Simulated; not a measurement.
KF:
```
CELL_PARAMETERS angstrom
      3.17935     0.00000     0.00000
      0.00000     3.17935     0.00000
      0.00000     0.00000     3.17935
ATOMIC_POSITIONS crystal
  K  0.00000 0.00000 0.00000
  F  0.50000 0.50000 0.50000
```

Relaxed with r²SCAN.

**Question.** Give charges and volumes of the independent atoms from Bader basins, r²SCAN (plane waves, PAW).

**Answer.** 

```tsv
atom	Bader charge (e)	Bader volume (Å³)
K1	+0.87	16.8
F2	-0.87	15.4
```

Space group Pm-3m (CsCl type). The workflow started from a Materials Project entry (that database holds measured and hypothetical structures alike); the Crystallography Open Database copy checked does not list it. It is not the phase usual at ambient conditions (space group No. 225). The cell was relaxed with r²SCAN under the symmetry of its start; phonons on a q-mesh show no instability.

Potentials: the later of the program's two PAW sets.
